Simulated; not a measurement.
Input:

Input:
```yaml
crystal:
  lattice:
    - [0.0, 7.0563293015, 12.2442227559]
    - [2.8270944839, 0.0, 12.2442227559]
    - [2.8270944839, 7.0563293015, 0.0]
  atoms:
    - { symbol: Cs, position: [0.5704434989, 0.5704434989, 0.9295565011] }
    - { symbol: Cs, position: [0.9295565011, 0.9295565011, 0.5704434989] }
    - { symbol: Cs, position: [0.6795565011, 0.6795565011, 0.3204434989] }
    - { symbol: Cs, position: [0.3204434989, 0.3204434989, 0.6795565011] }
    - { symbol: Nb, position: [0.5, 0.5, 0.5] }
    - { symbol: Nb, position: [0.75, 0.75, 0.75] }
    - { symbol: Cu, position: [0.25, 0.25, 0.25] }
    - { symbol: Cu, position: [0.0, 0.0, 0.0] }
    - { symbol: Se, position: [0.2084923656, 0.9028860359, 0.597329626] }
    - { symbol: Se, position: [0.9028860359, 0.2084923656, 0.2912919724] }
    - { symbol: Se, position: [0.2912919724, 0.597329626, 0.9028860359] }
    - { symbol: Se, position: [0.597329626, 0.2912919724, 0.2084923656] }
    - { symbol: Se, position: [0.0415076344, 0.3471139641, 0.652670374] }
    - { symbol: Se, position: [0.3471139641, 0.0415076344, 0.9587080276] }
    - { symbol: Se, position: [0.9587080276, 0.652670374, 0.3471139641] }
    - { symbol: Se, position: [0.652670374, 0.9587080276, 0.0415076344] }
kpoints:
  mp_grid: { grid: [6, 6, 6] }
basis: { xc_grid: 2 }
hamiltonian:
  xc: lda
  pseudopotentials: { kind: paw }
scf:
  occupations: { method: gaussian, width: 0.01 }
relax:
  f_tol: 0.002
  max_steps: 60
  cell: { stress_tol: 0.008 }
output: { eigenvalues: true }
```

Output (shortened):

```
basis.fft_grid_basis auto: the FFT boxes are laid along the combinations [[1, -1, -1], [0, 1, 0], [0, 0, 1]] of the cell's own vectors, 5.654, 12.566 and 7.602 …
Pseudopotential: Cs, paw, valence charge 9
Pseudopotential: Nb, paw, valence charge 13
Pseudopotential: Cu, paw, valence charge 19
Pseudopotential: Se, paw, valence charge 16
Functional definition: SPW92
Crystal: 16 atoms, lattice volume = 488.518 Å³
Basis set: ecut = 420 eV, 9559 PW (Γ), FFT grids on a1−a2−a3, a2, a3, exchange–correlation on 80×180×108 points (8 copies of the dense FFT grid, shifted against one another)
Bands: 137, of which v1, the nominal top of the filled ones, is band 114 counted from 1 (113 counted from 0)
Symmetry: 8 space group operations
Space group: Fddd (ITA 70), of the structure as read, at distance tolerance 7.9e-5 Å
k-points: 46 of 216
SCF iter   1: F=—  HF=-87097.781002 eV  |F-HF|=—  |Δ(HF+E_count)|=         —  Δρ=5.87e-3  dr2=7.54e-2  ethr=1.77e-3  ⟨swp⟩=6.2  Hψ=23061  notcnv=0  defer=127
preconditioner: auto → Resta (q_TF=auto, 2.403 Å⁻¹)
SCF iter   2: F=—  HF=-87097.788322 eV  |F-HF|=—  |Δ(HF+E_count)|=   7.32e-3  Δρ=5.65e-3  dr2=1.23e-1  ethr=3.31e-5  ⟨swp⟩=2.9  Hψ=12948  notcnv=0  defer=766
SCF iter   3: F=—  HF=-87097.769794 eV  |F-HF|=—  |Δ(HF+E_count)|=   1.85e-2  Δρ=2.75e-3  dr2=1.99e-2  ethr=3.31e-5  ⟨swp⟩=3.0  Hψ=11217  notcnv=0  defer=766
SCF iter   4: F=—  HF=-87097.767153 eV  |F-HF|=—  |Δ(HF+E_count)|=   2.64e-3  Δρ=8.89e-4  dr2=3.22e-3  ethr=8.72e-6  ⟨swp⟩=2.0  Hψ=7220  notcnv=0  defer=766
SCF iter   5: F=—  HF=-87097.766788 eV  |F-HF|=—  |Δ(HF+E_count)|=   3.65e-4  Δρ=2.24e-4  dr2=4.17e-4  ethr=1.41e-6  ⟨swp⟩=2.0  Hψ=7294  notcnv=0  defer=766
SCF iter   6: F=—  HF=-87097.766782 eV  |F-HF|=—  |Δ(HF+E_count)|=   5.74e-6  Δρ=7.94e-5  dr2=6.45e-5  ethr=1.83e-7  ⟨swp⟩=2.0  Hψ=6925  notcnv=0  defer=766
SCF iter   7: F=—  HF=-87097.766959 eV  |F-HF|=—  |Δ(HF+E_count)|=   1.77e-4  Δρ=4.82e-5  dr2=1.02e-5  ethr=2.83e-8  ⟨swp⟩=2.0  Hψ=7670  notcnv=0  defer=766
SCF iter   8: F=—  HF=-87097.766960 eV  |F-HF|=—  |Δ(HF+E_count)|=   9.51e-7  Δρ=9.50e-6  dr2=7.62e-7  ethr=4.48e-9  ⟨swp⟩=2.0  Hψ=7652  notcnv=0  defer=766
SCF iter  10: F=-87097.766960 eV  HF=-87097.766960 eV  |F-HF|=4.07e-10  |Δ(HF+E_count)|=   2.69e-9  Δρ=4.95e-7  dr2=2.31e-9  ethr=4.39e-11  ⟨swp⟩=10.6  Hψ=30117  notcnv=0
SCF 1 converged in 10 iterations: F = -87097.766960 eV  dr2 = 2.31e-9
relax step   1: F+E_penalty+E_count = -87097.76695995 eV  Δ(F+E_penalty+E_count) = +0.000e0 eV  max|allowed force component| = 4.784e-3 eV/Å  Δτ_max = 0.0000 Å  P = -0.001 GPa  Ω = 488.518 Å³  (10 SCF iters, dr2 threshold 1.00e-7 eV, accepted)
Crystal: 16 atoms, lattice volume = 488.611 Å³
Basis set: ecut = 420 eV, 9571 PW (Γ), FFT grids on a1−a2−a3, a2, a3, exchange–correlation on 80×180×108 points (8 copies of the dense FFT grid, shifted against one another)
iter 1 solved again at ethr=1.80e-8 eV; its pass at ethr=3.10e-3 eV (dr2=4.11e-5 eV) is discarded
SCF iter   1: F=—  HF=-87097.766844 eV  |F-HF|=—  |Δ(HF+E_count)|=         —  Δρ=6.35e-5  dr2=4.13e-5  ethr=1.80e-8  ⟨swp⟩=2.2  Hψ=23791  notcnv=0
preconditioner: auto → Resta (q_TF=auto, 2.403 Å⁻¹)
SCF iter   2: F=—  HF=-87097.766836 eV  |F-HF|=—  |Δ(HF+E_count)|=   8.18e-6  Δρ=3.69e-5  dr2=1.03e-5  ethr=1.80e-8  ⟨swp⟩=2.0  Hψ=8373  notcnv=0
SCF iter   3: F=—  HF=-87097.766997 eV  |F-HF|=—  |Δ(HF+E_count)|=   1.61e-4  Δρ=8.19e-5  dr2=2.26e-5  ethr=4.53e-9  ⟨swp⟩=2.0  Hψ=11546  notcnv=0  recentre
SCF iter   4: F=—  HF=-87097.766993 eV  |F-HF|=—  |Δ(HF+E_count)|=   4.14e-6  Δρ=8.84e-6  dr2=5.96e-7  ethr=4.53e-9  ⟨swp⟩=2.0  Hψ=11544  notcnv=0
SCF iter   5: F=—  HF=-87097.766993 eV  |F-HF|=—  |Δ(HF+E_count)|=   7.93e-8  Δρ=3.92e-6  dr2=1.44e-7  ethr=2.62e-10  ⟨swp⟩=1.7  Hψ=6437  notcnv=0
SCF iter   6: F=—  HF=-87097.766993 eV  |F-HF|=—  |Δ(HF+E_count)|=   2.45e-8  Δρ=1.36e-6  dr2=9.14e-9  ethr=6.31e-11  ⟨swp⟩=2.0  Hψ=8331  notcnv=0
SCF iter   7: F=—  HF=-87097.766993 eV  |F-HF|=—  |Δ(HF+E_count)|=   2.98e-9  Δρ=6.27e-7  dr2=1.78e-9  ethr=4.01e-12  ⟨swp⟩=2.4  Hψ=11056  notcnv=0
SCF iter   8: F=-87097.766993 eV  HF=-87097.766993 eV  |F-HF|=7.28e-11  |Δ(HF+E_count)|=  3.93e-10  Δρ=1.96e-7  dr2=1.87e-10  ethr=1.00e-12  ⟨swp⟩=4.3  Hψ=22056  notcnv=0
SCF 2 converged in 8 iterations: F = -87097.766993 eV  dr2 = 1.87e-10
relax step   2: F+E_penalty+E_count = -87097.76699285 eV  Δ(F+E_penalty+E_count) = -3.289e-5 eV  max|allowed force component| = 1.792e-3 eV/Å  Δτ_max = 0.0014 Å  P = -0.003 GPa  Ω = 488.611 Å³  energy of the carried Pulay correction = -1.111e-5 eV  (8 SCF …
Crystal: 16 atoms, lattice volume = 488.611 Å³
iter 1 solved again at ethr=1.71e-7 eV; its pass at ethr=3.10e-3 eV (dr2=3.89e-4 eV) is discarded
SCF iter   1: F=—  HF=-87097.766840 eV  |F-HF|=—  |Δ(HF+E_count)|=         —  Δρ=4.04e-5  dr2=1.64e-7  ethr=1.71e-7  ⟨swp⟩=4.6  Hψ=45274  notcnv=0
preconditioner: auto → Resta (q_TF=auto, 2.403 Å⁻¹)
SCF iter   2: F=—  HF=-87097.767004 eV  |F-HF|=—  |Δ(HF+E_count)|=   1.65e-4  Δρ=2.04e-5  dr2=4.20e-8  ethr=7.19e-11  ⟨swp⟩=2.8  Hψ=10725  notcnv=0
SCF iter   3: F=—  HF=-87097.767007 eV  |F-HF|=—  |Δ(HF+E_count)|=   3.05e-6  Δρ=8.63e-7  dr2=3.45e-9  ethr=1.84e-11  ⟨swp⟩=1.0  Hψ=6302  notcnv=0
SCF iter   4: F=—  HF=-87097.767007 eV  |F-HF|=—  |Δ(HF+E_count)|=  6.11e-10  Δρ=2.27e-7  dr2=1.90e-10  ethr=1.51e-12  ⟨swp⟩=2.0  Hψ=11442  notcnv=0
SCF iter   5: F=—  HF=-87097.767007 eV  |F-HF|=—  |Δ(HF+E_count)|=  2.91e-11  Δρ=7.37e-8  dr2=2.24e-11  ethr=1.00e-12  ⟨swp⟩=1.0  Hψ=6302  notcnv=0
SCF iter   6: F=—  HF=-87097.767007 eV  |F-HF|=—  |Δ(HF+E_count)|=  2.91e-11  Δρ=2.69e-8  dr2=4.14e-12  ethr=1.00e-12  ⟨swp⟩=5.1  Hψ=27223  notcnv=0
SCF iter   7: F=-87097.767007 eV  HF=-87097.767007 eV  |F-HF|=0.00e0  |Δ(HF+E_count)|=  2.91e-11  Δρ=1.00e-8  dr2=9.31e-13  ethr=1.00e-12  ⟨swp⟩=4.1  Hψ=22129  notcnv=0
SCF 3 converged in 7 iterations: F = -87097.767007 eV  dr2 = 9.31e-13
relax step   3: F+E_penalty+E_count = -87097.76700730 eV  Δ(F+E_penalty+E_count) = -1.446e-5 eV  max|allowed force component| = 1.790e-3 eV/Å  Δτ_max = 0.0000 Å  P = -0.003 GPa  Ω = 488.611 Å³  stress off target by 6.06e-3 GPa  SCF on the basis re-selected at …
basis re-selected at this cell: Δ(F+E_penalty+E_count) = -1.446e-5 eV, ΔP =  0.000 GPa vs the last step
the relaxation is at rest under the 8 symmetry operations that the run kept from its start: a minimum is not shown …
SCF converged after 7 iterations
Stability not checked: this state was not tested for a lower state beside it, because too few of the mixer's solves of this state at the end of the SCF gave a …
Free energy (F): -87097.767007 eV
Harris-Foulkes:  -87097.767007 eV  (|F-HF|=0.00e0)
Internal energy: -87097.767007 eV  (E = F + TS)
E sigma→0 (E₀):  -87097.767007 eV
Fermi energy:    7.306279 eV
--- Per-component energies (eV) ---
  E_band       = -4815.034278
  E_kinetic    = 2925.365106
  E_local      = -43007.304699  (includes V_loc(G=0)·N_el)
  E_nonlocal   = -3542.151191
  E_hartree    = 20141.060505
  E_xc         = -2052.361103
  E_vxc        = -1957.654434  (∫ρ·V_xc dr)
  E_paw        = -43346.809372  (= ΣΔE_a)
  E_vpaw       = 484.594269  (= ΣTr[D̂ρ^β])
  E_aug_tail   = -0.004389  (compensation charges beyond the density's cutoff)
  E_ewald      = -18236.133696
  E_core_change = 20.571832  (= ΣΔE_core)
  E_smearing   =  0.000000  (= −TS)
  E_closure    =  0.000000  (closes the sum)
  Σ components = -87097.767007   (vs F -87097.767007, Δ=0.00e0)
  [band-id]    e_kinetic+e_local+e_nonlocal+2·e_hartree+e_vxc+e_vpaw+e_augmentation_tail = -4815.034327   (vs E_band -4815.034278, Δ=-4.89e-5)
--- Forces (eV/Å), atoms counted from 1 ---
  atom   1  Cs     0.00000000     0.00000000     0.00178958
  atom   2  Cs     0.00000000     0.00000000    -0.00178958
  atom   3  Cs     0.00000000     0.00000000    -0.00178958
  atom   4  Cs     0.00000000     0.00000000     0.00178958
  atom   5  Nb     0.00000000     0.00000000     0.00000000
  atom   6  Nb     0.00000000     0.00000000     0.00000000
  atom   7  Cu     0.00000000     0.00000000     0.00000000
  atom   8  Cu     0.00000000     0.00000000     0.00000000
  atom   9  Se     0.00051968     0.00084825    -0.00003985
  atom  10  Se    -0.00051968    -0.00084825    -0.00003985
  atom  11  Se     0.00051968    -0.00084825     0.00003985
  atom  12  Se    -0.00051968     0.00084825     0.00003985
  atom  13  Se    -0.00051968    -0.00084825     0.00003985
  atom  14  Se     0.00051968     0.00084825     0.00003985
  atom  15  Se    -0.00051968     0.00084825    -0.00003985
  atom  16  Se     0.00051968    -0.00084825    -0.00003985
  max |Σ_I F_I| component: 4.34e-19 eV/Å
--- Stress (GPa, compression-positive) ---
       -0.006064       0.000000       0.000000
        0.000000      -0.006033       0.000000
        0.000000       0.000000       0.004522
  P = ⅓ Tr σ = -0.0025 GPa (-0.025 kbar)
--- Band table (eV; the first three rows and the last of 46) ---
  k-point 0: bands = ["-104.5632", "-104.5632", "-62.4496", "-62.4496", "-62.3700", "-62.3700", "-62.3496", "-62.3495", "-48.1791", "-48.1791", "-40.3173", "-40.3173", "-40.3173", "-40.3172", "-40.3171", "-40.3170", "-40.3153", "-40.3152", "-40.3058", …
  k-point 1: bands = ["-104.5632", "-104.5632", "-62.4496", "-62.4496", "-62.3700", "-62.3700", "-62.3496", "-62.3495", "-48.1791", "-48.1791", "-40.3173", "-40.3173", "-40.3173", "-40.3173", "-40.3172", "-40.3171", "-40.3152", "-40.3152", "-40.3058", …
  k-point 2: bands = ["-104.5632", "-104.5632", "-62.4496", "-62.4496", "-62.3700", "-62.3700", "-62.3496", "-62.3495", "-48.1790", "-48.1790", "-40.3173", "-40.3173", "-40.3173", "-40.3173", "-40.3173", "-40.3172", "-40.3150", "-40.3150", "-40.3058", …
  k-point 45: bands = ["-104.5632", "-104.5632", "-62.4496", "-62.4496", "-62.3700", "-62.3700", "-62.3495", "-62.3495", "-48.1791", "-48.1791", "-40.3173", "-40.3173", "-40.3173", "-40.3173", "-40.3171", "-40.3171", "-40.3153", "-40.3153", "-40.3058", …
--- Relaxed structure (2 steps of the walk, 2 accepted, 1 SCFs on fresh bases) ---
  F+E_penalty+E_count = -87097.76700730 eV   max|allowed force component| = 1.790e-3 eV/Å   (the final SCF, on the basis selected at the relaxed cell)
  cell:  # Å, volume = 488.6106 Å³
    - [0.0, 7.054642447285582, 12.246071056022481]
    - [2.827880749234939, 0.0, 12.246071056022481]
    - [2.827880749234939, 7.054642447285582, 0.0]
  atoms:
    - { symbol: Cs, position: [0.5704996927847251, 0.5704996927847249, 0.929500307215275] }
    - { symbol: Cs, position: [0.9295003072152751, 0.9295003072152749, 0.570499692784725] }
    - { symbol: Cs, position: [0.6795003072152752, 0.679500307215275, 0.3204996927847249] }
    - { symbol: Cs, position: [0.3204996927847251, 0.3204996927847249, 0.679500307215275] }
    - { symbol: Nb, position: [0.5, 0.49999999999999983, 0.5] }
    - { symbol: Nb, position: [0.7500000000000001, 0.7499999999999999, 0.75] }
    - { symbol: Cu, position: [0.25, 0.24999999999999992, 0.25] }
    - { symbol: Cu, position: [0.0, 0.0, 0.0] }
    - { symbol: Se, position: [0.20843952175234065, 0.9029203319745538, 0.5974465370199847] }
    - { symbol: Se, position: [0.902920331974554, 0.20843952175234048, 0.29119360925312043] }
    - { symbol: Se, position: [0.29119360925312066, 0.5974465370199848, 0.9029203319745539] }
    - { symbol: Se, position: [0.597446537019985, 0.29119360925312054, 0.20843952175234048] }
    - { symbol: Se, position: [0.04156047824765971, 0.3470796680254459, 0.652553462980015] }
    - { symbol: Se, position: [0.347079668025446, 0.041560478247659544, 0.9588063907468792] }
    - { symbol: Se, position: [0.9588063907468795, 0.652553462980015, 0.3470796680254459] }
    - { symbol: Se, position: [0.6525534629800152, 0.9588063907468793, 0.04156047824765963] }
```

Cost: roughly 12 core-minutes on shared cores.

The first step of the workflow began from a Materials Project structure, measured or hypothetical; the Crystallography Open Database files this formula in space group No. 70, but the cells were not matched. Whether it is the stable phase at ambient conditions was not checked. Symmetry was held in the LDA relaxation; its stability against distortions is not shown here. No spin polarisation was allowed. Spin–orbit coupling is left out wherever it is not named.

Potentials: the later of the program's two PAW sets.

The program is a plane-wave DFT code.
